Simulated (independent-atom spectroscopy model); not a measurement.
Model calculation of the refractive index n = 1 − δ + i β from Henke atomic scattering factors, independent atoms; the tables cover 30 eV to 30 keV.

The intended calculation: Cs₂AlTlBr₆, density 4.261 g/cm³, photon energy 676.8 eV.

Problem. This was typed. What does the program do?

```yaml
formula: Cs2AlTlBr6
density: 0.4261   # g/cm3
photon_energy: 676.8   # eV
```

Solution. It runs and returns δ = 9.322e-05, β = 3.735e-05. The density was typed ten times too small, and δ and β scale with it. The sound input gives δ = 9.322e-04 and β = 3.735e-04.
